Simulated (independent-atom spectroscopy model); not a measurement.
# X-ray reflectivity of Ru / IrO₂ / SiO₂

Model calculation of the specular X-ray reflectivity by Parratt recursion with Névot-Croce roughness and Henke factors; no beam divergence or background; θ is the grazing angle of incidence, not 2θ. Photon energy 10000 eV; layers from the top.

```
layer  density (g/cm³)  thickness (nm)  roughness of its top (nm)
   Ru            11.99            28.5                       0.46
 IrO₂            10.54              26                       0.21
 SiO₂              2.2       substrate                       0.22
```

```tsv
θ (°)	log₁₀ R
0.06	-0.01
0.07	-0.01
0.08	-0.01
0.09	-0.01
0.1	-0.01
0.11	-0.01
0.12	-0.02
0.13	-0.02
0.14	-0.02
0.15	-0.02
0.16	-0.02
0.17	-0.02
0.18	-0.02
0.19	-0.03
0.2	-0.03
0.21	-0.03
0.22	-0.03
0.23	-0.03
0.24	-0.04
0.25	-0.04
0.26	-0.04
0.27	-0.05
0.28	-0.05
0.29	-0.05
0.3	-0.06
0.31	-0.07
0.32	-0.07
0.33	-0.08
0.34	-0.09
0.35	-0.11
0.36	-0.14
0.37	-0.20
0.38	-0.32
0.39	-0.52
0.4	-0.71
0.41	-0.75
0.42	-0.69
0.43	-0.82
0.44	-1.19
0.45	-1.29
0.46	-1.13
0.47	-1.17
0.48	-1.34
0.49	-1.31
0.5	-1.22
0.51	-1.30
0.52	-1.64
0.53	-2.07
0.54	-1.73
0.55	-1.49
0.56	-1.50
0.57	-1.70
0.58	-1.90
0.59	-1.81
0.6	-1.70
0.61	-1.78
0.62	-2.12
0.63	-2.61
0.64	-2.22
0.65	-1.87
```

The reflectivity stays below one half from 0.38° on. Away from its ends the grid shows 6 minima deeper than 0.02 in log₁₀ R, and log₁₀ R is -1.9 at 0.65°.
